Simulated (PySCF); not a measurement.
A molecule has these computed properties:

- orbital gap (HF/def2-TZVPD, PySCF; gas phase, geometry B3LYP-D3(BJ)/def2-TZVP): 17.48 eV
- highest occupied level (PBE0/def2-TZVPD, PySCF; gas phase, geometry PBE0-D3(BJ)/def2-TZVP): -19.20 eV
- mean static polarisability (PBE0/def2-TZVPD, PySCF; gas phase, geometry PBE0-D3(BJ)/def2-TZVP): 17.6 bohr³
- highest occupied level (HF/def2-TZVPD, PySCF; gas phase, geometry B3LYP-D3(BJ)/def2-TZVP): -24.44 eV
- orbital gap (PBE0/def2-TZVPD, PySCF; gas phase, geometry PBE0-D3(BJ)/def2-TZVP): 8.60 eV
- mean static polarisability (HF/def2-TZVPD, PySCF; gas phase, geometry B3LYP-D3(BJ)/def2-TZVP): 14.4 bohr³

Q: To which candidate do these values belong?
A) F2Ga+ (SMILES [F][Ga+][F])
B) H4GaN (SMILES [NH2][GaH2])
C) H2Ga+ (SMILES [GaH2+])
D) F2Y+ (SMILES [F][Y+][F])

A: A, F2Ga+ (SMILES [F][Ga+][F]). The others differ: F2Y+ (SMILES [F][Y+][F]) has mean static polarisability 21.9 bohr³ (PBE0/def2-TZVPD, PySCF; gas phase, geometry PBE-D3(BJ)/def2-TZVP) and highest occupied level -16.33 eV (PBE0/def2-TZVPD, PySCF; gas phase, geometry PBE-D3(BJ)/def2-TZVP); H4GaN (SMILES [NH2][GaH2]) has highest occupied level -10.66 eV (HF/def2-TZVPD, PySCF) and orbital gap 12.27 eV (HF/def2-TZVPD, PySCF); H2Ga+ (SMILES [GaH2+]) has mean static polarisability 19.2 bohr³ (HF/def2-TZVPD, PySCF; gas phase, geometry B3LYP-D3(BJ)/def2-TZVPD) and highest occupied level -19.60 eV (HF/def2-TZVPD, PySCF; gas phase, geometry B3LYP-D3(BJ)/def2-TZVPD).
